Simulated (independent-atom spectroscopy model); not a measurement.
# X-ray reflectivity of Ru / Sn / MgO

Calculated: specular X-ray reflectivity by Parratt recursion with Névot-Croce roughness and Henke factors; no beam divergence or background; θ is the grazing angle of incidence, not 2θ. Photon energy 10000 eV; layers from the top.

```csv
layer,density (g/cm³),thickness (nm),roughness of its top (nm)
Ru,11.79,18,0.87
Sn,6.35,11.7,0.19
MgO,3.58,substrate,0.79
```

(θ (°), log₁₀ R): (0.080, -0.01), (0.110, -0.01), (0.140, -0.02), (0.170, -0.02), (0.200, -0.03), (0.230, -0.04), (0.260, -0.05), (0.290, -0.06), (0.320, -0.08), (0.350, -0.13), (0.380, -0.29), (0.410, -1.03), (0.440, -1.14), (0.470, -1.04), (0.500, -1.43), (0.530, -2.08), (0.560, -2.24), (0.590, -1.88), (0.620, -1.78), (0.650, -2.03), (0.680, -2.88), (0.710, -3.20), (0.740, -2.50), (0.770, -2.43), (0.800, -2.60), (0.830, -2.94), (0.860, -3.75), (0.890, -4.05), (0.920, -3.12), (0.950, -2.91), (0.980, -3.03), (1.010, -3.47), (1.040, -4.51), (1.070, -4.27), (1.100, -3.73), (1.130, -3.54), (1.160, -3.56), (1.190, -3.77), (1.220, -4.19), (1.250, -4.35), (1.280, -4.04), (1.310, -3.90), (1.340, -3.95), (1.370, -4.14), (1.400, -4.43), (1.430, -4.60), (1.460, -4.46), (1.490, -4.30), (1.520, -4.26), (1.550, -4.33)

The reflectivity stays below one half from 0.41° on. Away from its ends the grid shows 7 minima deeper than 0.02 in log₁₀ R, and log₁₀ R is -4.3 at 1.55°. Above the critical angle this step would barely resolve the fastest fringes.
